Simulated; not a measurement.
A starting guess for TaP$_{2}$:

```xyz
6
Lattice="1.5766 -5.5803 0.0000 1.5766 5.5803 0.0000 0.0000 0.0000 4.9782" Properties=species:S:1:pos:R:3 pbc="T T T"
Ta     1.5766    -4.5364     2.4845
Ta     1.5766     4.5364     4.9736
P      1.5766    -0.7714     1.8929
P      1.5766     0.7714     4.3820
P      1.5766     2.2360     0.9743
P      1.5766    -2.2360     3.4634
```

**Question.** What pressure and largest force component does DFT-r²SCAN with PAW potentials find here?

**Answer.** 20.4 GPa and 1.01 eV/Å.

**Question.** Cell and atoms are relaxed under the start's symmetry. What changes?

**Answer.** The volume grows by 10.0 % and the energy changes by -101 meV/atom; space group Cmc2_1. Structure at the end of this first relaxation, on a coarse k-mesh:
```xyz
6
Lattice="1.6652 -5.7296 0.0000 1.6652 5.7296 0.0000 0.0000 0.0000 5.0490" Properties=species:S:1:pos:R:3 pbc="T T T"
Ta     1.6652    -4.6972     2.5280
Ta     1.6652     4.6972     5.0525
P      1.6652    -0.8352     1.9103
P      1.6652     0.8352     4.4348
P      1.6652     2.2873     0.9895
P      1.6652    -2.2873     3.5140
```

The start of the workflow was typed in or built on a structure type; neither database checked (COD, Materials Project) lists it. Its standing as an ambient phase is unchecked. The r²SCAN relaxation kept the symmetry of its start; whether a distortion lowers the energy is not shown. The run is not spin-polarised. Spin–orbit coupling is left out wherever it is not named.

Potentials: the earlier of the program's two PAW sets. The files were generated under PBE; for other functionals the program regenerates the frozen cores, and for LDA and PBEsol the local potential too.
